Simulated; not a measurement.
The relaxed structure here is a generated cell of Sr: the first start was made by placing the elements on the sites of a structure type, and the end was not matched to a known phase here, so it may be hypothetical. Known forms of Sr include space group No. 225.

A relaxed structure of Sr. Space group Pm-3m (No. 221), simple cubic type. Method: r2SCAN (plane waves to 500 eV, PAW, scalar-relativistic).

```xyz
1
Lattice="3.8089 0.0000 0.0000 0.0000 3.8089 0.0000 0.0000 0.0000 3.8089" Properties=species:S:1:pos:R:3 pbc="T T T"
Sr     0.0000     0.0000     0.0000
```

```json
{
  "volume_per_atom": "55.26 Å³",
  "band_gap": "no gap (metallic)",
  "Density of states at the Fermi level": "about 0.58 states/eV/atom (0.05 eV Fermi–Dirac broadening, 12×12×12 k-mesh)",
  "shortest_distances": "Sr–Sr 3.809 Å (6 neighbours)",
  "k-mesh": "12×12×12"
}
```

No spin polarisation in the result.

The run could not lose the symmetry of its start: the end is stationary, and may be a saddle point rather than a minimum.
